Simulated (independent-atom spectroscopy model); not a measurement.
Simulated: angle-resolved photoelectron peak ratio of a uniform film on a substrate, with effective attenuation lengths from TPP-2M inelastic mean free paths (nominal band gaps) corrected for elastic scattering by the single-scattering albedo, Dirac-Hartree-Slater cross sections, magic-angle geometry in the dipole approximation. Angles are from the surface normal. Film InSb (5.66 g/cm³) on Si (2.33 g/cm³), photon energy 1486.7 eV, peaks Sb 3d5/2 (film) and Si 2s (substrate).

Attenuation lengths: 1.93 nm for the film peak in the film, 2.55 nm for the substrate peak in the film and 2.75 nm in the substrate.

Problem. The model is R = R∞·[1 − exp(−d/(L_f cos θ))]/exp(−d/(L_s cos θ)), with L_f and L_s the lengths of the film and substrate peaks in the film, and R∞ = 3.400 the ratio of the two bulk signals. How thick is the film?

```
emission angle (°)  film/substrate ratio
                 0                  3.31
                10                  3.38
                20                  3.58
                30                  3.98
                40                  4.67
                45                  5.21
                50                  5.96
                55                  7.04
```

Solution. d = 1.5 nm. At normal emission 1 − exp(−d/L_f) = 0.541 and exp(−d/L_s) = 0.555, which gives R ≈ 3.31.
